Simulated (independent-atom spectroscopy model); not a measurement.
# X-ray reflectivity of MgF₂ / SrTiO₃

Model calculation of the specular X-ray reflectivity by Parratt recursion with Névot-Croce roughness and Henke factors; no beam divergence or background; θ is the grazing angle of incidence, not 2θ. Photon energy 8047.8 eV; layers from the top.

```
 layer  density (g/cm³)  thickness (nm)  roughness of its top (nm)
  MgF₂             2.91            2.43                       0.81
SrTiO₃             5.12       substrate                       0.81
```

```
θ (°)  log₁₀ R
  0.1    -0.01
 0.15    -0.01
  0.2    -0.02
 0.25    -0.04
  0.3    -0.12
 0.35    -0.90
  0.4    -1.42
 0.45    -1.81
  0.5    -2.15
 0.55    -2.47
  0.6    -2.77
 0.65    -3.08
  0.7    -3.39
 0.75    -3.71
  0.8    -4.06
 0.85    -4.43
  0.9    -4.82
 0.95    -5.13
    1    -5.23
 1.05    -5.17
  1.1    -5.10
 1.15    -5.05
  1.2    -5.03
 1.25    -5.04
  1.3    -5.07
 1.35    -5.12
  1.4    -5.18
 1.45    -5.26
  1.5    -5.35
 1.55    -5.44
  1.6    -5.55
 1.65    -5.67
  1.7    -5.79
 1.75    -5.93
  1.8    -6.07
 1.85    -6.22
  1.9    -6.37
 1.95    -6.54
    2    -6.71
 2.05    -6.89
```

The reflectivity stays below one half from 0.35° on. Away from its ends the grid shows 1 minimum deeper than 0.02 in log₁₀ R, and log₁₀ R is -6.9 at 2.05°.
